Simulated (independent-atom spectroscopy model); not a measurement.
## BaNa₂V₂CuO₈: ion backscattering

Material: BaNa₂V₂CuO₈, density 4.021 g/cm³ (from a DFT-relaxed cell). Simulated ion backscattering from a thin film (Rutherford cross sections with L'Ecuyer screening, mean atomic weights, no energy loss or resonances); ideal resolution, and atoms about as light as the ion give no peak.

Conditions: 1.5 MeV ⁴He ions, scattering angle 150°.

| energy (keV) | assignment | relative intensity | kinematic factor | cross section (b/sr) |
| --- | --- | --- | --- | --- |
| 577 | O | 14.8 | 0.3848 | 0.151 |
| 778 | Na | 7.4 | 0.5185 | 0.303 |
| 1118 | V | 33.8 | 0.7454 | 1.38 |
| 1185 | Cu | 26.9 | 0.7903 | 2.20 |
| 1345 | Ba | 100.0 | 0.8969 | 8.17 |

Problem. How do the shares of the listed intensity compare with the atomic fractions?

Solution. Ba: 54.7 % of the intensity, 7.1 % of the atoms; V: 18.5 % of the intensity, 14.3 % of the atoms; Cu: 14.7 % of the intensity, 7.1 % of the atoms; O: 8.1 % of the intensity, 57.1 % of the atoms; Na: 4.1 % of the intensity, 14.3 % of the atoms. The Rutherford cross section grows roughly as Z².
